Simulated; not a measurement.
A starting guess for HgTe:

```yaml
crystal:
  lattice:
    - [0.00000, 3.35983, 3.35983]
    - [3.35983, 0.00000, 3.35983]
    - [3.35983, 3.35983, 0.00000]
  atoms:
    - { symbol: Te, position: [0.75000, 0.75000, 0.75000] }
    - { symbol: Hg, position: [0.00000, 0.00000, 0.00000] }
```

Q: What pressure does PBE (plane waves, PAW) find here?

A: -0.9 GPa.

Q: Cell and atoms are relaxed under the start's symmetry. What changes?

A: The volume shrinks by 2.9 % and the energy changes by -3 meV/atom; space group F-43m. Structure at the end of this first relaxation, on a coarse k-mesh:
```yaml
crystal:
  lattice:
    - [0.00000, 3.32740, 3.32740]
    - [3.32740, 0.00000, 3.32740]
    - [3.32740, 3.32740, 0.00000]
  atoms:
    - { symbol: Te, position: [0.75000, 0.75000, 0.75000] }
    - { symbol: Hg, position: [0.00000, 0.00000, 0.00000] }
```

The PBE relaxation kept the symmetry of its start. Spin–orbit coupling is left out wherever it is not named.

Potentials: the later of the program's two PAW sets.
